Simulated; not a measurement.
A starting guess for Tc:

```xyz
2
Lattice="2.7400 0.0000 0.0000 -1.3700 2.3729 0.0000 0.0000 0.0000 4.3950" Properties=species:S:1:pos:R:3 pbc="T T T"
Tc     0.0000     1.5819     3.2962
Tc     1.3700     0.7910     1.0987
```

Q: What pressure does the unnamed program at the LDA level (PAW) find here?

A: -11.7 GPa.

Q: Cell and atoms are relaxed under the start's symmetry. What changes?

A: The volume shrinks by 3.6 % and the energy changes by -20 meV/atom; space group P6_3/mmc. Structure at the end of this first relaxation, on a 14×14×8 k-mesh:
```xyz
2
Lattice="2.7094 0.0000 0.0000 -1.3547 2.3464 0.0000 0.0000 0.0000 4.3314" Properties=species:S:1:pos:R:3 pbc="T T T"
Tc     0.0000     1.5643     3.2486
Tc     1.3547     0.7821     1.0829
```

The cell was relaxed with LDA under the symmetry of its start. No spin polarisation was allowed.

Potentials: the earlier of the program's two PAW sets. The files were generated under PBE; for other functionals the program regenerates the frozen cores, and for LDA and PBEsol the local potential too.
